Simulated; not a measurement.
In PBEsol (plane waves, PAW), SiBCN in the trigonal phase (P3m1; B on 1b, Si on 1c, C on 1b, N on 1c) relaxes to a = 2.862 Å, c = 4.635 Å. B has 4 nearest neighbours from 1.60 Å (tetrahedral); Si has 4 nearest neighbours from 1.78 Å (tetrahedral); N has 4 nearest neighbours from 1.74 Å (tetrahedral). Against the elements it lies at -0.41 eV/atom, with no fitted shifts.

It is gapped at this level: 2.40 eV (indirect). The valence maximum lies at Γ and the conduction minimum at K (2 equivalent valleys). The screened hybrid HSE06 puts the gap at 3.59 eV. Electrons at the band edge weigh 0.28, 0.52, 0.52 mₑ (principal values).

The bulk modulus is 264 GPa. The relaxed-ion elastic constants in GPa are C11 = 524, C12 = 153, C13 = 77.5, C14 = 42.4, C33 = 731, C44 = 176. The elastic constants imply a Debye temperature near 1260 K. Perturbation theory gives ε∞ = 6.06 (xx = yy), 5.97 (zz). Letting the ions move raises it to ε0 = 11.4 (xx = yy), 9.09 (zz). Born charges are B +2.05, Si +2.85, C -2.59, N -2.32 e. The phonon dispersion is stable (no imaginary branch). Without the LO–TO term the highest mode at Γ lies at 1010 cm^-1.

The start of the workflow was typed in or built on a structure type; neither database checked (COD, Materials Project) lists it. Its standing as an ambient phase is unchecked. Symmetry was held in the PBEsol relaxation. The volume moved by -19 % from the start of the relaxation. The references are the lowest solids computed at this level, not always the standard phases (solids in place of the gases).

Potentials: the earlier of the program's two PAW sets. The files were generated under PBE; for other functionals the program regenerates the frozen cores, and for LDA and PBEsol the local potential too.
